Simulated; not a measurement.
KPH$_{2}$O$_{4}$ in space group Fdd2 (No. 43; Pearson symbol oF64) at seven volumes, PBEsol (plane waves, PAW), shape and atoms relaxed at each. One row is withheld.

| V (Å³/atom) | P (GPa) | gap on the k-mesh (eV) |
|---|---|---|
| 10.977 | 3.39 | 6.04 |
| 11.338 | 1.99 | 5.89 |
| 11.700 | 0.90 | 5.76 |
| 12.062 | 0.00 | 5.63 |
| 12.424 | -0.71 | 5.51 |
| 12.786 | ? | ? |
| 13.148 | -1.69 | 5.30 |

Q: Fit the shown pressures and predict the withheld one.

A: Third-order Birch–Murnaghan: P = (3/2)B₀(x^(7/2) − x^(5/2))[1 + (3/4)(B′ − 4)(x − 1)] with x = (V₀/V)^(2/3). Least squares on the six rows gives V₀ = 12.062 Å³/atom, B₀ = 26.30 GPa, B′ = 6.70. At V = 12.786, x = 0.9619 and P = -1.26 GPa. The run itself gave -1.25 GPa.

Q: Do the same for the gap.

A: A parabola in y = ln(V/V₀) gives E_g = 5.63 + (-4.1)y + (3)y² eV; at y = 0.0583 that is 5.40 eV. The run gave 5.40 eV.

The workflow started from a Materials Project entry (that database holds measured and hypothetical structures alike); the Crystallography Open Database files this formula in space group No. 43, but the cells were not matched. Whether it is the stable phase at ambient conditions was not checked. The cell was relaxed with PBEsol under the symmetry of its start; its stability against distortions is not shown here.

Potentials: the earlier of the program's two PAW sets. The files were generated under PBE; for other functionals the program regenerates the frozen cores, and for LDA and PBEsol the local potential too.
